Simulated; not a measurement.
SiOs:
```yaml
crystal:
  lattice:
    - [4.74284, 0.00000, 0.00000]
    - [0.00000, 4.74284, 0.00000]
    - [0.00000, 0.00000, 4.74284]
  atoms:
    - { symbol: Si, position: [0.16335, 0.33665, 0.66335] }
    - { symbol: Si, position: [0.33665, 0.66335, 0.16335] }
    - { symbol: Si, position: [0.66335, 0.16335, 0.33665] }
    - { symbol: Si, position: [0.83665, 0.83665, 0.83665] }
    - { symbol: Os, position: [0.87410, 0.62590, 0.37410] }
    - { symbol: Os, position: [0.62590, 0.37410, 0.87410] }
    - { symbol: Os, position: [0.37410, 0.87410, 0.62590] }
    - { symbol: Os, position: [0.12590, 0.12590, 0.12590] }
```

Tensor components refer to the Cartesian frame of this cell.

Question: Give the proper piezoelectric stress tensor with relaxed ions from PBEsol in a plane-wave PAW code.

Answer: In C/m², rows x, y, z, Voigt columns; mesh uncertainty up to 0.02.
```
0.00  0.00  0.00  1.39  0.00  0.00
0.00  0.00  0.00  0.00  1.39  0.00
0.00  0.00  0.00  0.00  0.00  1.39
```

The elastic tensor of the same run (GPa):

|  | 1 | 2 | 3 | 4 | 5 | 6 |
|---|---|---|---|---|---|---|
| 1 | 276 | 209 | 209 | 0.0 | 0.0 | 0.0 |
| 2 | 209 | 276 | 209 | 0.0 | 0.0 | 0.0 |
| 3 | 209 | 209 | 276 | 0.0 | 0.0 | 0.0 |
| 4 | 0.0 | 0.0 | 0.0 | 159 | 0.0 | 0.0 |
| 5 | 0.0 | 0.0 | 0.0 | 0.0 | 159 | 0.0 |
| 6 | 0.0 | 0.0 | 0.0 | 0.0 | 0.0 | 159 |

Question: Convert to strain constants d = e·S.

Answer: In pC/N:
```
0.0  0.0  0.0  8.7  0.0  0.0
0.0  0.0  0.0  0.0  8.7  0.0
0.0  0.0  0.0  0.0  0.0  8.7
```

Space group P2_13. The first step of the workflow began from a Materials Project structure, measured or hypothetical; the Crystallography Open Database files this formula in space group No. 198, but the cells were not matched. Its standing as an ambient phase is unchecked. The cell was relaxed with PBEsol under the symmetry of its start; its stability against distortions is not shown here. The run is not spin-polarised. Signs of piezoelectric constants follow the polarity of the cell as given. Spin–orbit coupling is left out wherever it is not named.

Potentials: the later of the program's two PAW sets.
